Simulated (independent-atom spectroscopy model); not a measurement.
# Ion backscattering of Fe₂BO₄

Material: Fe₂BO₄, density 4.296 g/cm³ (from a DFT-relaxed cell). Calculated for a thin film: kinematic factor at the mean atomic weight, Rutherford cross section in the laboratory frame with L'Ecuyer screening, area = atoms × cross section. Energy loss, isotope splitting and nuclear resonances are left out, resolution is ideal, and atoms about as light as the ion give no peak.

Input settings:

```yaml
task: "rbs"
elements: ["Fe", "B", "O"]
counts: [2, 1, 4]
density: 4.296   # g/cm^3
ion: "He"
ion_energy: 1.0   # MeV
scattering_angle: 170   # deg
```

Conditions: 1 MeV ⁴He ions, scattering angle 170°.

| energy (keV) | assignment | relative intensity | kinematic factor | cross section (b/sr) |
| --- | --- | --- | --- | --- |
| 214 | B | 1.4 | 0.2136 | 0.0983 |
| 362 | O | 16.9 | 0.3625 | 0.296 |
| 752 | Fe | 100.0 | 0.7520 | 3.49 |
